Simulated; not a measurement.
Interface stability: competition for nitrogen

A short materials screen. At an interface, nitrogen moves towards the element that binds it most strongly. Formation energy per nitrogen atom ranks the binary nitrides, and the reference for it cancels in every difference.

The reference row is β-Si3N4. Reaction per N atom: the row's nitride plus the reference's other element gives the reference nitride plus the row's element.

### Data

Levels of theory (unnamed code with an older set of its potentials): ΔH_f: r²SCAN, 0 K, against the elements in the same set-up, no fitted corrections; the partner's electronegativity: pymatgen's element table.

Definitions used: energy per N = ΔH_f × atoms per N; reaction energy = reference − row (positive: the row is not reduced).

| crystal | ΔH_f (eV/atom) | atoms per N | electronegativity of the partner (Pauling) | energy per N (eV) | reaction energy (eV) |
|---|---|---|---|---|---|
| HfN (rock salt) | −1.868 | 2.000 | 1.30 | −3.736 | 1.51 |
| TiN (rock salt) | −1.930 | 2.000 | 1.54 | −3.860 | 1.64 |
| Ta2N (P-31m, hP9) | −1.031 | 3.000 | 1.50 | −3.093 | 0.87 |
| AlN (wurtzite) | −1.622 | 2.000 | 1.61 | −3.244 | 1.02 |
| TaN (P-62m, hP6) | −1.354 | 2.000 | 1.50 | −2.708 | 0.48 |
| β-Si3N4, reference | −1.271 | 1.750 | 1.90 | −2.224 | 0.00 |
| GaN (wurtzite) | −0.644 | 2.000 | 1.81 | −1.288 | −0.94 |

No claim is made that these are known or stable phases: Ta2N (P-31m, hP9); TaN (P-62m, hP6). Spin–orbit coupling is left out unless named. No other phase of the formula is at hand at the same level beside Ta2N (P-31m, hP9), TaN (P-62m, hP6). ΔH_f counts from the lowest computed solid of each element, oxygen or nitrogen as a molecular crystal: Al (Fm-3m), Ga (Cmce), Hf (P6_3/mmc), N (Pa-3), Si (Fd-3m), Ta (Im-3m), Ti (P6/mmm, the ω phase, not the hcp metal usual at room temperature).

### Worked example

Worked for TiN:

- energy per N: −1.930 × 2.000 = −3.860 eV
- reaction energy: (−2.224) − (−3.860) = 1.64 eV

### Result

By reaction energy (most stable first): TiN (1.64 ± 0.084), HfN (1.51 ± 0.084), AlN (1.02 ± 0.084), Ta2N (P-31m, hP9) (0.87 ± 0.12), TaN (P-62m, hP6) (0.48 ± 0.084), β-Si3N4 (0.00 ± 0.074), GaN (−0.94 ± 0.084). The ± follows from allowances picked for this note (ΔH_f 0.04 eV/atom, 0.025 eV on the figure itself), carried to first order and added in quadrature, each row's own inputs moving alone; ≈ joins neighbours closer than their two ± added in quadrature. At the edge of that rule, so that a last digit could turn the call: Ta2N (P-31m, hP9) and AlN. 5 of the 6 others clearly beat the reference on this figure. The order of TiN and HfN is r²SCAN's: measured heats of formation put HfN as the more strongly bound of the two, so the ± doesn't cover the functional's whole error.

The usual expectation is that energy per N rises with the partner's electronegativity (electropositive partners give up charge most readily and bind nitrogen hardest). These rows show that weakly (rank correlation 0.56 over 7 rows).

Not reduced by the reference's element: HfN, TiN, Ta2N (P-31m, hP9), AlN, TaN (P-62m, hP6) (the elements of such rows can in turn scavenge nitrogen from β-Si3N4). Reduced: GaN.

### Caveats

Lower nitrides of the row's element, ternary and intermetallic products and entropy are ignored and can undo a positive result. Uncorrected formation energies carry the functional's error for the molecule, which cancels in the reaction energy. Phases over 50 meV/atom above the lowest one at hand were not drawn (by r²SCAN where it compared them, else by the largest value; a layered or molecular lowest phase counts only with a dispersion term); other phases could lie lower still. Rows were sampled with a lean to familiar crystals, related or not, whatever their agreement with measurement; tables with many equal figures were not kept. Limits of the draw: ΔH_f under −0.1 eV/atom; for ΔH_f, runs without a dispersion term and no Mn. As a rule kept out of such tables: 4f compounds, open-shell compounds run without a Hubbard term, cells found unstable in the tests at hand, cells close to a higher symmetry, and runs set to a pressure or over 12 % in volume from the crystal's fullest run.
